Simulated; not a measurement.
How far is this SiTe₅ from the hull?

The calculation used DFT PBE, scalar-relativistic, plane waves, PAW. All cells share a 420 eV cutoff and Γ-centred k meshes spaced at most about 0.3 Å⁻¹ (about 0.25 or finer for metals, 2π included). No spin polarisation.

Energies over the elements count from the elements' standard structures at the same level, with no fitted energy shifts.

All energies are static (0 K, no zero-point motion). Spin–orbit coupling, which can matter for Te, is left out. The reference form of Te is held partly by dispersion forces, which this level lacks.

The competitors are the elements and 2 reference phases of this chemical system (from databases or known types: SiTe, SiTe2), relaxed at the same level; other known phases may be missing.

The candidate was reached from: Mg5Ga type (P-6m2).

```
Si Te
1.0
     3.92131    0.00000    0.00000
    -1.96065    3.39595    0.00000
     0.00000    0.00000   12.90803
Si Te
1 5
Direct
  0.66667 0.33333 0.00000
  0.00000 0.00000 0.86198
  0.66667 0.33333 0.67059
  0.00000 0.00000 0.50000
  0.66667 0.33333 0.32941
  0.00000 0.00000 0.13802
```

**Question.** Where does it stand against these competitors?

**Answer.** Not stable. Its formation energy is 0.242 eV/atom. The lowest competing mixture at this composition is this:

```csv
phase,space group,source,share of atoms,ΔE_f (eV/atom)
Si,-,element,0.1667,-0.0007
Te,-,element,0.8333,0.000
```

The lowest database cell of Si (-0.0007) lies slightly below the reference, hence the non-zero entry.

The mixture lies at 0.000 eV/atom, and the candidate lies 0.24 eV/atom above it. The candidate matches no cell in the subsets of the Crystallography Open Database and the Materials Project at hand. The margin is far too high for a likely synthesis.
